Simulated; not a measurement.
LaN (rock salt, Fm-3m) at seven volumes, plane-wave PAW PBE, scaled uniformly. One row is withheld.

```csv
V (Å³/atom),P (GPa)
17.038,13.73
17.599,8.53
18.161,3.96
18.723,0.00
19.285,?
19.846,-6.33
20.408,-8.83
```

**Question.** Fit the shown pressures and predict the withheld one.

**Answer.** P = (3/2)B₀(x^(7/2) − x^(5/2))[1 + (3/4)(B′ − 4)(x − 1)] with x = (V₀/V)^(2/3). Least squares on the six rows gives V₀ = 18.727 Å³/atom, B₀ = 121 GPa, B′ = 3.83. At V = 19.285, x = 0.9806 and P = -3.36 GPa. The run itself gave -3.39 GPa.

The start of the workflow was typed in or built on a structure type; the Crystallography Open Database files this formula in space group No. 225, but the cells were not matched. Its standing as an ambient phase is unchecked. The PBE relaxation kept the symmetry of its start; its stability against distortions is not shown here. Scalar-relativistic: spin–orbit coupling is off unless named, which matters more the heavier the elements.

Potentials: the later of the program's two PAW sets.
